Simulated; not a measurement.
A starting guess for CuTi4S8:

```yaml
crystal:
  lattice:
    - [6.84000, 0.00000, 0.00000]
    - [-3.42000, 5.92361, 0.00000]
    - [0.00000, 0.00000, 5.52680]
  atoms:
    - { symbol: S, position: [0.33333, 0.16667, 0.74684] }
    - { symbol: S, position: [0.33333, 0.66667, 0.74684] }
    - { symbol: S, position: [0.83333, 0.16667, 0.74684] }
    - { symbol: S, position: [0.83333, 0.66667, 0.74684] }
    - { symbol: Ti, position: [0.00000, 0.00000, 0.00000] }
    - { symbol: Ti, position: [0.00000, 0.50000, 0.00000] }
    - { symbol: Ti, position: [0.50000, 0.00000, 0.00000] }
    - { symbol: Ti, position: [0.50000, 0.50000, 0.00000] }
    - { symbol: S, position: [0.16667, 0.33333, 0.25316] }
    - { symbol: S, position: [0.16667, 0.83333, 0.25316] }
    - { symbol: S, position: [0.66667, 0.33333, 0.25316] }
    - { symbol: S, position: [0.66667, 0.83333, 0.25316] }
    - { symbol: Cu, position: [0.00000, 0.00000, 0.50000] }
```

Problem. What pressure and largest force component does plane-wave PAW r²SCAN+D4 find here?

Solution. 2.3 GPa and 0.25 eV/Å.

Problem. Cell and atoms are relaxed under the start's symmetry. What changes?

Solution. The volume grows by 3.8 % and the energy changes by -14 meV/atom; space group P-3m1. Structure at the end of this relaxation, on a 6×6×6 k-mesh:
```yaml
crystal:
  lattice:
    - [6.80103, 0.00000, 0.00000]
    - [-3.40051, 5.88986, 0.00000]
    - [0.00000, 0.00000, 5.80354]
  atoms:
    - { symbol: S, position: [0.33422, 0.16711, 0.75224] }
    - { symbol: S, position: [0.33333, 0.66667, 0.75880] }
    - { symbol: S, position: [0.83289, 0.16711, 0.75224] }
    - { symbol: S, position: [0.83289, 0.66578, 0.75224] }
    - { symbol: Ti, position: [0.00000, 0.00000, 0.00000] }
    - { symbol: Ti, position: [0.00000, 0.50000, 0.00000] }
    - { symbol: Ti, position: [0.50000, 0.00000, 0.00000] }
    - { symbol: Ti, position: [0.50000, 0.50000, 0.00000] }
    - { symbol: S, position: [0.16711, 0.33422, 0.24776] }
    - { symbol: S, position: [0.16711, 0.83289, 0.24776] }
    - { symbol: S, position: [0.66667, 0.33333, 0.24120] }
    - { symbol: S, position: [0.66578, 0.83289, 0.24776] }
    - { symbol: Cu, position: [0.00000, 0.00000, 0.50000] }
```

The cell is a constructed one: 1T-TiS2 with Cu intercalated between the layers, one Cu for four TiS2 units; neither database checked (COD, Materials Project) lists it. Whether it is the stable phase at ambient conditions was not checked. The cell was relaxed with r²SCAN+D4 under the symmetry of its start; its stability against distortions is not shown here. No spin polarisation was allowed.

Potentials: the later of the program's two PAW sets.
